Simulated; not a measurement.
**Pressure against volume in NbB2**

It comes from a database structure that was distorted and then relaxed.

Method: DFT PBE, scalar-relativistic, plane waves, PAW. Plane waves to 420 eV, an 18×18×14 mesh through Γ for the 3-atom cell and 0.10 eV Gaussian smearing; no spin polarisation.

```xyz
3
Lattice="3.1089 0.0000 0.0000 -1.5544 2.6924 0.0000 0.0000 0.0000 3.3273" Properties=species:S:1:pos:R:3 pbc="T T T"
Nb    0.0000    0.0000    0.0000
B     0.0000    1.7949    1.6637
B     1.5544    0.8975    1.6637
```

The cell was set to several volumes, with shape and atoms relaxed at each where symmetry leaves them free. Pressure is positive in compression, and energies count from the lowest row. No row has a gap on its mesh.

```
row  V (Å³/atom)  P (GPa)  ΔE (meV/atom)
  1        8.169    47.24          147.5
  2        8.448    32.59           78.4
  3        8.726        ?              ?
  4        9.005     9.26            7.8
  5        9.283     0.00            0.0
  6        9.562    -7.96            7.1
  7        9.840   -14.79           27.1
  8       10.212   -22.42           70.5
```

Problem. Find B = −V·ΔP/ΔV from rows 4 and 6 and from rows 1 and 2, and from the two its slope B′ and its value B0 at zero pressure.

Solution. Rows 4 and 6 give −(9.005 + 9.562)/2 × (-7.96 − (9.26))/(9.562 − 9.005) = 287.0 GPa at a mean pressure of 0.65 GPa. Rows 1 and 2 give −(8.169 + 8.448)/2 × (32.59 − (47.24))/(8.448 − 8.169) = 436.3 GPa at a mean pressure of 39.92 GPa. So B′ = (436.3 − 287.0)/(39.92 − (0.65)) = 3.80 and B0 = 287.0 − 3.80 × (0.65) = 284.5 GPa. A third-order Birch–Murnaghan fit to all the energies gives B0 = 285.6 GPa and B′ = 4.0.

Problem. Estimate the pressure and energy of row 3.

Solution. From row 5, V0 = 9.283 × (1 + (0.00)/284.5) = 9.283 Å³/atom. Murnaghan's form P = (B0/B′)·[(V0/V)^B′ − 1] gives (284.5/3.80) × [(9.283/8.726)^3.80 − 1] = 19.85 GPa; the computed pressure is 20.04 GPa, so the estimate is off by -0.19 GPa. The work of compression from row 4, with the mean of the two pressures, gives ΔE = 7.8 + (19.85 + 9.26)/2 × (9.005 − 8.726)/160.2 × 1000 = 33.1 meV/atom (1 eV/Å³ = 160.2 GPa); the computed value is 33.0 meV/atom.

All volumes keep the k mesh of the relaxed cell. Symmetry constrained the relaxation, so the result can be a saddle point.

Wall time of the runs with 3 atoms in the input, where recorded: PBE fixed-volume relaxation (7 runs), 20 to 29 s each; PBE cell relaxation, 36 s. They ran on one thread of Intel Xeon at 2.7 GHz. Launch command: `dft run input.yaml --threads 1 --pin off --max-ram 2560MiB --backend cpu --events-out ev --progress --plain --runs-dir out`. Each time covers all that its run computed. The hosts were shared, so the times are rough. The program was a development build.
